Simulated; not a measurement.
**PaAg (CsCl-type structure)**

Computed with an electronic-structure code (plane waves, PAW, 420 eV cutoff): PBEsol, scalar-relativistic, collinear spin, 10×10×10 k-mesh, Gaussian smearing of 0.05 eV. The datasets are the program's generated set soft_2.

```yaml
crystal:
  lattice:
    - [3.53502, 0.00000, 0.00000]
    - [0.00000, 3.53502, 0.00000]
    - [0.00000, 0.00000, 3.53502]
  atoms:
    - { symbol: Pa, position: [0.00000, 0.00000, 0.00000] }
    - { symbol: Ag, position: [0.50000, 0.50000, 0.50000] }
```

The structure was built from a prototype; whether the compound forms in it isn't claimed.

Magnetic state: non-magnetic, site spin moments none.

The cell has space group Pm-3m (read at 0.01 Å). In it the stress is 0.00, 0.00, 0.00, 0.00, 0.00, 0.00 GPa and the largest force component 0.000 eV/Å. Each change below starts from this cell, without further relaxation. Stress is in GPa, positive in compression, in the order xx, yy, zz, yz, xz, xy; energies are counted from the cell above and are free energies with the smearing's entropy, which match forces and stress in a metal.

What happens when atom 1 (Pa) is moved by 0.12 Å along y?

The energy changes by 24.8 meV per cell, and the force on it along the shift is -0.411 eV/Å (−F/u = 3.43 eV/Å²). Stress: 0.45, 0.42, 0.45, 0.00, 0.00, 0.00.
| atom | Fx (eV/Å) | Fy | Fz |
| --- | --- | --- | --- |
| Pa1 | 0.000 | -0.411 | 0.000 |
| Ag2 | 0.000 | 0.411 | 0.000 |
In a harmonic crystal the energy would rise by −½F·u = ½ × 3.43 × 0.12² eV = 24.7 meV, which matches.

What stress follows from an engineering strain of -1 % in yz, atoms carried along?

0.01, 0.01, 0.01, 0.34, 0.00, 0.00 GPa; the energy changes by 0.5 meV per cell.
The change of the stress over the strain gives a clamped-atom stiffness of about 34 GPa for this component.

Spin–orbit coupling, which matters for such heavy elements, is left out. The starting moments died out; a magnetic state reached from other starts isn't excluded.

Run times: 3 timed runs behind this (inputs of 2 atoms) took 4.7 to 12 s of wall time each, on 4 threads (processor not recorded). The program was a development build.
